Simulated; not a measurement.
BiOF:
Space group P4/nmm, origin choice 1 (No. 129); a = 3.801 Å, b = 3.801 Å, c = 6.241 Å, α = 90.00°, β = 90.00°, γ = 90.00°

```tsv
atom	site	symmetry	x	y	z
Bi	2c	4mm	0.5000	0.0000	0.2081
O	2a	-4m2	0.0000	0.0000	0.0000
F	2c	4mm	0.0000	0.5000	0.3544
```

Relaxed with PBE.

Question: Which orbitals make up the states near the band edges in PBE in a plane-wave PAW code?

Answer: Top 1 eV of the valence band: O 2p 61 %, F 2p 22 %, Bi 6s 10 %, Bi 6p 6 %. Bottom 1 eV of the conduction band: Bi 6p 70 %, O 2p 9 %, O 2s 7 %, F 2p 5 %. Projections are on Löwdin-orthogonalised atomic valence shells; empty p or d shells of many metals are not among them.

Question: Tabulate the density of states.

Answer: States/eV per cell of 6 atoms, in 0.25 eV bins, energy from the valence-band maximum.

| E (eV) | total | F 2p | Bi 6p | O 2p |
|---|---|---|---|---|
| -7.87 | 0.77 | 0.04 | 0.01 | 0.07 |
| -7.62 | 0.71 | 0.04 | 0.01 | 0.04 |
| -7.37 | 0.66 | 0.03 | 0.02 | 0.03 |
| -7.12 | 0.56 | 0.02 | 0.02 | 0.01 |
| -6.87 | 0.07 | 0.00 | 0.00 | 0.00 |
| -6.62 | 0.00 | 0.00 | 0.00 | 0.00 |
| -6.37 | 0.00 | 0.00 | 0.00 | 0.00 |
| -6.12 | 0.00 | 0.00 | 0.00 | 0.00 |
| -5.87 | 0.00 | 0.00 | 0.00 | 0.00 |
| -5.62 | 0.00 | 0.00 | 0.00 | 0.00 |
| -5.37 | 0.00 | 0.00 | 0.00 | 0.00 |
| -5.12 | 0.00 | 0.00 | 0.00 | 0.00 |
| -4.87 | 0.26 | 0.04 | 0.08 | 0.14 |
| -4.62 | 3.44 | 0.61 | 0.99 | 1.78 |
| -4.37 | 4.43 | 0.73 | 1.12 | 2.48 |
| -4.12 | 2.99 | 0.63 | 0.71 | 1.57 |
| -3.87 | 2.59 | 0.71 | 0.57 | 1.24 |
| -3.62 | 3.29 | 1.16 | 0.70 | 1.33 |
| -3.37 | 3.91 | 1.86 | 0.77 | 1.13 |
| -3.12 | 5.79 | 2.94 | 1.04 | 1.62 |
| -2.87 | 5.05 | 2.84 | 0.81 | 1.25 |
| -2.62 | 5.46 | 3.35 | 0.68 | 1.32 |
| -2.37 | 5.32 | 3.73 | 0.43 | 1.05 |
| -2.12 | 7.82 | 6.17 | 0.27 | 1.23 |
| -1.87 | 11.03 | 8.29 | 0.28 | 2.22 |
| -1.62 | 9.52 | 5.33 | 0.21 | 3.79 |
| -1.37 | 3.84 | 1.39 | 0.18 | 2.08 |
| -1.12 | 4.30 | 1.34 | 0.25 | 2.35 |
| -0.87 | 4.96 | 1.26 | 0.29 | 2.96 |
| -0.62 | 6.06 | 1.33 | 0.33 | 3.79 |
| -0.37 | 4.77 | 0.87 | 0.28 | 2.93 |
| -0.12 | 1.18 | 0.24 | 0.08 | 0.68 |
| 0.13 | 0.00 | 0.00 | 0.00 | 0.00 |
| 0.38 | 0.00 | 0.00 | 0.00 | 0.00 |
| 0.63 | 0.00 | 0.00 | 0.00 | 0.00 |
| 0.88 | 0.00 | 0.00 | 0.00 | 0.00 |
| 1.13 | 0.00 | 0.00 | 0.00 | 0.00 |
| 1.38 | 0.00 | 0.00 | 0.00 | 0.00 |
| 1.63 | 0.00 | 0.00 | 0.00 | 0.00 |
| 1.88 | 0.00 | 0.00 | 0.00 | 0.00 |
| 2.13 | 0.00 | 0.00 | 0.00 | 0.00 |
| 2.38 | 0.00 | 0.00 | 0.00 | 0.00 |
| 2.63 | 0.00 | 0.00 | 0.00 | 0.00 |
| 2.88 | 0.00 | 0.00 | 0.00 | 0.00 |
| 3.13 | 0.00 | 0.00 | 0.00 | 0.00 |
| 3.38 | 0.11 | 0.00 | 0.08 | 0.01 |
| 3.63 | 0.41 | 0.02 | 0.29 | 0.02 |
| 3.88 | 2.56 | 0.14 | 1.85 | 0.17 |
| 4.13 | 4.96 | 0.24 | 3.39 | 0.64 |
| 4.38 | 2.58 | 0.19 | 1.73 | 0.32 |
| 4.63 | 2.34 | 0.15 | 1.58 | 0.29 |
| 4.88 | 1.81 | 0.13 | 1.23 | 0.22 |
| 5.13 | 1.11 | 0.08 | 0.76 | 0.13 |
| 5.38 | 1.68 | 0.09 | 1.28 | 0.19 |
| 5.63 | 2.49 | 0.13 | 1.87 | 0.32 |
| 5.88 | 5.19 | 0.25 | 3.89 | 0.77 |
| 6.13 | 8.33 | 0.39 | 6.10 | 1.45 |
| 6.38 | 5.15 | 0.22 | 3.66 | 0.99 |
| 6.63 | 4.09 | 0.14 | 2.90 | 0.79 |
| 6.88 | 2.79 | 0.09 | 1.96 | 0.56 |
| 7.13 | 1.93 | 0.06 | 1.35 | 0.39 |
| 7.38 | 0.45 | 0.02 | 0.34 | 0.08 |
| 7.63 | 0.00 | 0.00 | 0.00 | 0.00 |
| 7.88 | 0.00 | 0.00 | 0.00 | 0.00 |

The workflow started from a Materials Project entry (that database holds measured and hypothetical structures alike); the Crystallography Open Database files this formula in space group No. 129, but the cells were not matched. Its standing as an ambient phase is unchecked. The cell was relaxed with PBE under the symmetry of its start; whether a distortion lowers the energy is not shown. A crystal of weakly bound units computed without a dispersion correction: the cell and the soft elastic constants depend strongly on that. Scalar-relativistic: spin–orbit coupling is off unless named, which matters more the heavier the elements.

Potentials: the later of the program's two PAW sets.
